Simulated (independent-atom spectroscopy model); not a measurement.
## Electron backscattering and penetration of CrB

Material: CrB, density 6.138 g/cm³ (from a cell in the Crystallography Open Database). Simulated by single-scattering Monte Carlo in a thick homogeneous target (6000 tracks per energy, so values carry statistical noise): Dirac partial-wave elastic cross sections of free atoms and continuous slowing down by the Joy-Luo formula, without straggling or secondary electrons. Tracks are followed down to 3 % of the beam energy or 100 eV, whichever is larger.

Input settings:

```yaml
task: "sem"
elements: ["Cr", "B"]
counts: [1, 1]
density: 6.138   # g/cm^3
beam_energy: [15, 25, 50]   # keV
tilt: 45   # deg
```

Beam tilt 45° from the normal.

| beam (keV) | backscatter coefficient | mean exit energy / beam energy | depth holding 99 % of tracks (nm) | median deposition depth (nm) | radius holding 90 % of exits (nm) |
| --- | --- | --- | --- | --- | --- |
| 15 | 0.34 | 0.70 | 850 | 250 | 550 |
| 25 | 0.34 | 0.71 | 2000 | 600 | 1300 |
| 50 | 0.35 | 0.70 | 6600 | 2000 | 4400 |

Run: 2.5 s of CPU time on 1 thread of Intel(R) Xeon(R) Processor @ 2.60GHz (shared host), peak memory 0.87 GiB.
